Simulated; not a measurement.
AgI in space group P6_3mc (No. 186; Ag on 2a, Ag on 2b, I on 2a, I on 2b) at seven volumes, plane-wave PAW r²SCAN+D4, shape and atoms relaxed at each. One row is withheld.

```csv
V (Å³/atom),P (GPa),gap on the k-mesh (eV)
29.500,2.34,1.84
30.472,?,?
31.445,0.58,1.92
32.417,0.00,1.97
33.390,-0.43,2.01
34.363,-0.68,2.05
35.335,-0.82,2.09
```

Fit the shown pressures and predict the withheld one.

Third-order Birch–Murnaghan: P = (3/2)B₀(x^(7/2) − x^(5/2))[1 + (3/4)(B′ − 4)(x − 1)] with x = (V₀/V)^(2/3). Least squares on the six rows gives V₀ = 32.409 Å³/atom, B₀ = 15.77 GPa, B′ = 10.41. At V = 30.472, x = 1.0419 and P = 1.32 GPa. The run itself gave 1.34 GPa.

Do the same for the gap.

A parabola in y = ln(V/V₀) gives E_g = 1.97 + (1.4)y + (0)y² eV; at y = -0.0616 that is 1.88 eV. The run gave 1.89 eV.

The first step of the workflow began from a Materials Project structure, measured or hypothetical. It is not the usual wurtzite phase of this space group but a layered form, in which double layers of Ag alternate with double layers of I; the fitted B₀ and B′ belong to this form. Symmetry was held in the r²SCAN+D4 relaxation; whether a distortion lowers the energy is not shown. The run is not spin-polarised. Spin–orbit coupling is left out wherever it is not named.

Potentials: the earlier of the program's two PAW sets. The files were generated under PBE; for other functionals the program regenerates the frozen cores, and for LDA and PBEsol the local potential too.
